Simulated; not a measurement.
**VAs: settings compared**

Run with:

```bash
dft run input.yaml --threads 1 --pin off --max-ram 2560MiB --backend cpu --events-out ev --progress --plain --runs-dir out
```

The input file (plane waves):

```yaml
crystal:
  lattice:
    - [2.75993139, 2.75993139, 0.0]
    - [-2.75993139, 2.75993139, 0.0]
    - [0.0, 0.0, 5.51986278]
  atoms:
    - { symbol: V, position: [0.0, 0.0, 0.0], spin: 1.8 }
    - { symbol: V, position: [0.5, 0.5, 0.5], spin: 1.8 }
    - { symbol: As, position: [0.5, 0.0, 0.25] }
    - { symbol: As, position: [0.0, 0.5, 0.75] }
kpoints:
  mp_grid: { grid: [5, 5, 3], shift: [0, 0, 0] }
magnetization:
  spin_polarized: true
scf:
  occupations: { method: fermi_dirac, width: 0.0111 }
hamiltonian:
  pseudopotentials: { kind: paw }
  xc: r2scan
basis:
  ecutwfc: 500
output:
  forces: true
  stress: true
  eigenvalues: true
```

Origin of the cell: a known structure type with other elements, at an estimated volume, so it need not be a known compound.

Output of this run (shortened):

```
Pseudopotentials: kind: paw
Pseudopotential: V, paw, valence charge 13, recommended cutoff 500 eV (meta_gga), V.paw
Pseudopotential: As, paw, valence charge 15, recommended cutoff 500 eV (meta_gga), As.paw
Functional definition: r2SCAN
  exchange = r2scan_x(k0 = k0, k1 = k1, a1 = a1)
  correlation = r2scan_c
Crystal: 4 atoms, lattice volume = 84.092 Å³
Basis set: ecut = 500 eV, 2157 PW (Γ), exchange–correlation on 120×120×180 points (64 copies of the dense FFT grid, shifted against one another)
Bands: 36, of which v1, the nominal top of the filled ones, is band 28 counted from 1 (27 counted from 0)
Symmetry: 16 space group operations
Space group: F-43m (ITA 216), of the structure as read, at distance tolerance 4.4e-5 Å
[… 9 lines left out …]
Initial density: superposition of atomic densities (chi_scale 0.1, normalization cell)
Starting moments: Σ|m| = 3.6 μB on 2 of 4 sites
Functional: x = r2scan, c = r2scan; τ floored in thin density (d = 2e-4 eV/Å³)
SCF iter   1: F=—  HF=-15563.216657 eV  Δρ=2.83e-2  dr2=2.74e0  dr2_τ=1.46e-2  dr2_m=4.69e-2  M=3.556 μB ∫|m|=3.890 μB
SCF iter   2: F=—  HF=-15562.733491 eV  Δρ=1.91e-2  dr2=9.83e-1  dr2_τ=7.23e-3  dr2_m=6.71e-2  M=3.855 μB ∫|m|=4.346 μB  defer=46  κ⁻¹=1.0e0(r=1)
SCF iter   3: F=—  HF=-15562.903154 eV  Δρ=1.32e-2  dr2=5.51e-1  dr2_τ=4.27e-3  dr2_m=5.04e-3  M=4.000 μB ∫|m|=4.643 μB  defer=46  κ⁻¹=7.7e-2(r=2)
SCF iter   4: F=—  HF=-15563.375235 eV  Δρ=8.69e-3  dr2=2.93e-1  dr2_τ=1.45e-3  dr2_m=1.35e-3  M=4.000 μB ∫|m|=4.741 μB  defer=47  κ⁻¹=2.4e-2(r=3)
SCF iter   5: F=—  HF=-15563.605758 eV  Δρ=3.95e-3  dr2=3.32e-2  dr2_τ=1.03e-3  dr2_m=1.58e-4  M=4.000 μB ∫|m|=4.930 μB  defer=47
[… 7 lines left out …]
SCF iter  13: F=—  HF=-15563.663465 eV  Δρ=9.99e-6  dr2=2.73e-7  dr2_τ=3.27e-9  dr2_m=1.33e-8  M=4.000 μB ∫|m|=4.938 μB  defer=50  κ⁻¹=2.1e-6(r=8)
SCF iter  14: F=—  HF=-15563.663466 eV  Δρ=5.63e-6  dr2=1.03e-7  dr2_τ=6.18e-10  dr2_m=9.97e-10  M=4.000 μB ∫|m|=4.937 μB  defer=50  κ⁻¹=9.9e-7(r=8)
SCF iter  15: F=—  HF=-15563.663466 eV  Δρ=3.56e-6  dr2=3.95e-8  dr2_τ=3.41e-10  dr2_m=1.61e-9  M=4.000 μB ∫|m|=4.937 μB  defer=50  κ⁻¹=2.1e-6(r=8)
SCF iter  16: F=—  HF=-15563.663466 eV  Δρ=1.82e-6  dr2=4.12e-9  dr2_τ=1.85e-10  dr2_m=4.31e-10  M=4.000 μB ∫|m|=4.937 μB  defer=50  κ⁻¹=2.1e-6(r=8)
SCF iter  17: F=-15563.663466 eV  HF=-15563.663466 eV  Δρ=3.62e-6  dr2=2.05e-8  dr2_τ=2.27e-10  dr2_m=1.76e-9  M=4.000 μB ∫|m|=4.937 μB
SCF 1 converged in 17 iterations: F = -15563.663466 eV  dr2 = 2.05e-8
this state was not tested for a lower state beside it, because the mixer in use, unlike msr1, does not test its closes by its own steps (another_mixer; see scf.mixing.algorithm and scf.lower_state_search)
SCF converged after 17 iterations
Magnetization: 4.0000 μB (30.0000 up, 26.0000 down)
Absolute magnetization: 4.9182 μB (∫|ρ↑−ρ↓|, with the PAW one-centre terms)
Spin contamination: 0.1644 ħ² per cell (⟨S²⟩ above its minimum at these occupations)
Per-site moments (μB) at R_I (Å): [(1.843553, 0.985945), (1.843553, 0.985945), (-0.153489, 0.985945), (-0.153489, 0.985945)]
Free energy (F): -15563.663466 eV
Harris-Foulkes:  -15563.663466 eV  (|F-HF|=9.58e-9)
Internal energy: -15563.663337 eV  (E = F + TS)
E sigma→0 (E₀):  -15563.663402 eV
Entropy (-TS):   -0.000129 eV (-0.032 meV/atom)
Fermi energy:    9.514385 eV
--- Per-component energies (eV) ---
  E_band       = -973.229067
  E_kinetic    = 882.144550
  E_local      = -6340.505128  (includes V_loc(G=0)·N_el)
  E_nonlocal   = -1422.108000
  E_hartree    = 3194.332413
  E_xc         = -401.564331
  E_vxc        = -536.813796  (∫ρ·V_xc dr)
  E_paw        = -5944.191961  (= ΣΔE_a)
  E_vpaw       = 21.921289  (= ΣTr[D̂ρ^β])
  E_aug_tail   = 0.000346  (compensation charges beyond the density's cutoff)
  E_vtau       = 33.460829  (kinetic-family band-sum trace: ∫τ·v_τ [+ j·A + Jᵃ·Aᵃ] dr)
  E_ewald      = -5528.324850
  E_core_change = -3.446377  (= ΣΔE_core)
[… 3 lines left out …]
--- Forces (eV/Å), atoms counted from 1 ---
  atom   1  V      0.000000    -0.000000     0.000000
  atom   2  V      0.000000     0.000000     0.000000
  atom   3  As    -0.000000    -0.000000     0.000000
  atom   4  As    -0.000000     0.000000     0.000000
  max |Σ_I F_I| component: 1.39e-16 eV/Å
--- Stress (GPa, compression-positive) ---
        7.270308       0.000000      -0.000000
        0.000000       7.270308      -0.000000
       -0.000000      -0.000000       7.260084
  P = ⅓ Tr σ = 7.2669 GPa (72.669 kbar)
```

The same input was run again with these changes:

1. `hamiltonian.xc` r2scan → pbesol
2. `magnetization` { spin_polarized: true } → default (starts: off); typed moments: none
3. `basis.ecutwfc` 500 → "200 eV"
4. `hamiltonian.dispersion` default → d3bjatm

| run | end | SCF iterations | P (GPa) | max force component (eV/Å) | moment (μB) | ΔE(σ→0) (meV/atom) |
| --- | --- | --- | --- | --- | --- | --- |
| base | converged | 17 | 7.27 | 0.000 | 4.00 | 0 |
| 1 | converged | 13 | 3.53 | 0.000 | 3.98 | – |
| 2 | converged | 10 | 0.44 | 0.000 | – | 324.80 |
| 3 | converged | 16 | 8.50 | 0.000 | 4.00 | 5732.40 |
| 4 | converged | 17 | 6.17 | 0.000 | 4.00 | – |

Energies are compared only where functional, datasets, charge and starting cell are the same.

Not properties of the system: run 2 (too coarse or loose: spin switched off), run 3 (too coarse or loose: `basis.ecutwfc` = "200 eV").

Caveats of the base run: one start, so the magnetic state may not be the lowest.

Run 1: the k mesh is coarse if the cell is a metal.
Run 2: no spin polarisation, so a magnetic state may lie lower; the k mesh is coarse if the cell is a metal.
Run 3: the cutoff lies below the datasets' advice; the k mesh is coarse if the cell is a metal.

The base run took 35 s on 1 thread of Arm Neoverse V1, with other jobs on the host, peak memory 0.53 GiB, from the program's own first density.
